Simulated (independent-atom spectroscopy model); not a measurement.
X-ray reflectivity of Co / Pd / GaAs

Simulated: specular X-ray reflectivity by Parratt recursion with Névot-Croce roughness and Henke factors; no beam divergence or background; θ is the grazing angle of incidence, not 2θ. Photon energy 17479.3 eV; layers from the top.

```csv
layer,density (g/cm³),thickness (nm),roughness of its top (nm)
Co,7.65,5.13,0.88
Pd,10.5,55.9,0.83
GaAs,5.32,substrate,0.89
```

```csv
θ (°),log₁₀ R
0.06,-0.01
0.07,-0.01
0.08,-0.02
0.09,-0.02
0.1,-0.02
0.11,-0.02
0.12,-0.03
0.13,-0.03
0.14,-0.03
0.15,-0.04
0.16,-0.05
0.17,-0.06
0.18,-0.07
0.19,-0.11
0.2,-0.39
0.21,-1.27
0.22,-1.37
0.23,-1.24
0.24,-2.89
0.25,-1.59
0.26,-2.89
0.27,-1.78
0.28,-3.65
0.29,-1.92
0.3,-2.53
0.31,-2.29
0.32,-2.10
0.33,-3.11
0.34,-2.19
0.35,-2.40
0.36,-2.91
0.37,-2.29
0.38,-2.67
0.39,-2.91
0.4,-2.46
0.41,-2.89
0.42,-3.05
0.43,-2.67
0.44,-3.10
0.45,-3.30
```

The reflectivity stays below one half from 0.2° on. Away from its ends the grid shows 9 minima deeper than 0.02 in log₁₀ R, and log₁₀ R is -3.3 at 0.45°. Above the critical angle this step would barely resolve the fastest fringes.
